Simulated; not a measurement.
SbTeI:
```xyz
6
Lattice="6.9912 2.1319 0.0000 -6.9912 2.1319 0.0000 -5.9742 0.0000 7.3010" Properties=species:S:1:pos:R:3 pbc="T T T"
Sb    -9.6709     2.1319     5.5249
Sb     3.6967     2.1319     1.7761
Te    -5.0790     2.1319     0.6993
Te    -0.8952     2.1319     6.6017
I     -4.9129     2.1319     4.6452
I     -1.0612     2.1319     2.6558
```

Relaxed with r²SCAN+D4.

Task: Map the electron localisation function on the plane through (0.132, 0.868, 0.757) spanned by u = [0, 0, 1] and v = [1, -1, 1] in lattice vectors, from plane-wave PAW r²SCAN+D4.

Result: x is the fraction of u, y of v (the angle between them is 87°; rows are the nearest grid lines); atoms in the plane: Sb at (0.00, 0.00), Sb at (0.75, 0.74), Te at (0.29, 0.05), Te at (0.46, 0.69), I at (0.59, 0.29), I at (0.16, 0.45).
```
|   :=*@%*+-..:+#%@%-           .=%#+-   |
|..-==+**#####%@@@%=.            :*%#+=..|
|======--=*#%@@@@#=.             .-#%#++=|
|+=-:.     .....          ..:--=-:..:=**+|
|             :=*%%%%=-::-====++*#%+:    |
|           .*@@@%##*####+=-.   :+*%#-   |
|           -#@@#*=-=*#%%*=:     =*#%=.  |
|          .=%%#+:   -+#@#=-:   .=+**-.  |
|           .+##*=.  =+*#*+-----====:.   |
| .-=+***+-.  :+********=:..:::-::..     |
|.=#%@@@@@%+:  :+*####*=:.  .......     .|
|#@@@%%##%%@@*:  .::-:..               :#|
|@@@%*-::=*%@@#:       ..             .*@|
|@@@%+:::-*#%@#-   .:*####*+:.        :*@|
|%@@%#+==+##%%*:  .-*%%%%%@%#=.       .+%|
|-*%@@%%%%%%#+:  .+%%#***##%@@#=.      .-|
|  .-=+**+=:.    -%@%+:==:+#%@@*:        |
|                :*@@#+--=*%@@@+.        |
|        ......  .-%@%##*#%%@@%-         |
|..    .-+*###*+-. .=@@@@@@@%*-      ....|
|--:::-+**+++++***=. .-===-:.      .:----|
|----+#%*+-.   -*#%*:            .-++==--|
|..--+%%#+-    :+#%#=            -**+=-..|
|   :=*@%*+-..:+#%@%-           .=%#+-   |
```
Scale: ten equal steps from 0.000 (start of ' ') to 0.802 (end of '@'), in the order ' .:-=+*#%@'; x runs from 0.000 to 1.00, y from 0.000 (bottom) to 1.00 (top).

The density is the valence pseudo-density with augmentation charge, so density and ELF within about 1 Å of a nucleus are not all-electron values.

Space group C2/m. The first step of the workflow began from a Materials Project structure, measured or hypothetical; the Crystallography Open Database files this formula in space group No. 12, but the cells were not matched. Its standing as an ambient phase is unchecked. The r²SCAN+D4 relaxation kept the symmetry of its start; whether a distortion lowers the energy is not shown. Scalar-relativistic: spin–orbit coupling is off unless named, which matters more the heavier the elements.

Potentials: the later of the program's two PAW sets.
